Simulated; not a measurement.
# E(M) for GaFe (P-6m2)

```
Ga Fe
1.0
     2.74813    0.00000    0.00000
    -1.37407    2.37995    0.00000
     0.00000    0.00000    4.03078
Ga Fe
1 1
Cartesian
  0.0000 0.0000 2.0154
  1.3741 0.7933 0.0000
```

Geometry: a structure from the Materials Project; nothing is relaxed.

Settings: PBE, 14×14×8 k mesh, Fermi–Dirac smearing of 0.03 eV. PAW means the program on its default frozen-core files; LAPW is all-electron LAPW. Site moments are integrated in spheres about the atoms, whose radii differ between the methods. Start moments of the first PAW run (μB): Fe2 3.

The total moment M of the cell is held by giving each spin its own Fermi level. Half their difference over μB is the field that would hold M, so μB·B = dF/dM. Energies count from each method's free run. The held moment starts on the atoms that carry the free run's moments.

Problem. Does the cell keep a net moment when the moments are free, and how does its energy change with a held moment?

Solution. The free run ends with M = 2.01 μB per cell. 
```
M (μB/cell)  ΔF PAW (meV/cell)  ΔF LAPW (meV/cell)  B, PAW (T)  largest site moment, PAW (μB)  pressure, PAW (GPa)
       0.00             +269.8                   –           –                           0.00                 -8.8
       0.66             +217.9              +219.8       -2099                           0.75                 -7.8
       1.35             +108.4              +109.9       -3498                           1.51                 -4.6
       1.81              +20.9               +21.1       -2886                           1.97                 -1.6
       2.21              +11.3               +11.2       +1688                           2.31                  1.6
       2.51              +59.9                   –       +4417                           2.56                  4.4
       3.02             +340.8              +340.2      +13878                           2.89                 10.3
```

Against an unpolarised PAW run, spin polarisation gains 134.9 meV per atom; the pressure goes from -8.8 to -0.1 GPa, the usual magnetovolume effect: the magnetic state wants the larger volume.

Separate runs put a uniform field on the spins (g = 2):

| field (T) | M PAW (μB/cell) | M LAPW (μB/cell) |
| --- | --- | --- |
| 500 | 2.047 | 2.048 |
| 1000 | 2.107 | 2.107 |

The rows needn't lie on one branch: at M = 0 the run is unmagnetised, so slopes across such rows needn't follow B.

The runs typed with the search for lower states off end where their start leads. None of this fixes the real material's magnetic order: only patterns that fit the cell were computed, at zero temperature, with a functional that can overstate moments.

Run times: 19 timed runs behind this (inputs of 2 atoms) needed 4.2 to 67 s of wall time each (median 14 s), on one thread of Intel Xeon Platinum 8488C (Sapphire Rapids). Launch command: `dft run input.yaml --threads 1 --pin off --max-ram 3072MiB --backend cpu --events-out ev --progress --plain --runs-dir out`. The hosts were shared, and the program was a development build.
